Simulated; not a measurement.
LaF2 and its competing phases

These are results of DFT PBE, scalar-relativistic, plane waves, PAW, not measurements. Settings: cutoff 420 eV, Γ-centred meshes spaced at most about 0.3 Å⁻¹, and about 0.25 Å⁻¹ or finer for metals (2π included), Gaussian smearing. No spin polarisation.

Formation energies are uncorrected and refer to the elements' standard structures at the same level (F₂ as a molecule).

All energies are static (0 K, no zero-point motion). In LaF2 P6/mmm an odd number of electrons in the primitive cell allows no gap without spin; a larger cell or a magnetic state could open one. A magnetic state wasn't ruled out in cells without spin, among them LaF2 P6/mmm.

The competitors are the elements and 2 reference phases of this chemical system (from databases or known types: LaF2, LaF3), relaxed at the same level; other known phases may be missing.

The candidate was reached from: random cell.

```xyz
3
Lattice="4.2911 0.0000 0.0000 -2.1455 3.7162 0.0000 0.0000 0.0000 4.1457" Properties=species:S:1:pos:R:3 pbc="T T T"
La    0.0000    0.0000    0.0000
F     0.0000    2.4774    0.0000
F     2.1455    1.2387    0.0000
```

The lowest competing mixture at this composition:

| phase | space group | source | share of atoms | ΔE_f (eV/atom) |
| --- | --- | --- | --- | --- |
| La | - | element | 0.1111 | 0.000 |
| LaF3 | P-3c1 (No. 165) | Materials Project | 0.8889 | -4.139 |

Question: What are the hull's energy here, the candidate's formation energy and its margin?

Answer: The hull lies at -3.679 eV/atom, the weighted sum of the last column. The candidate has -3.447 eV/atom, which is 0.23 eV/atom above it. The candidate matches no cell in the subsets of the Crystallography Open Database and the Materials Project at hand. The margin is far too high for a likely synthesis.
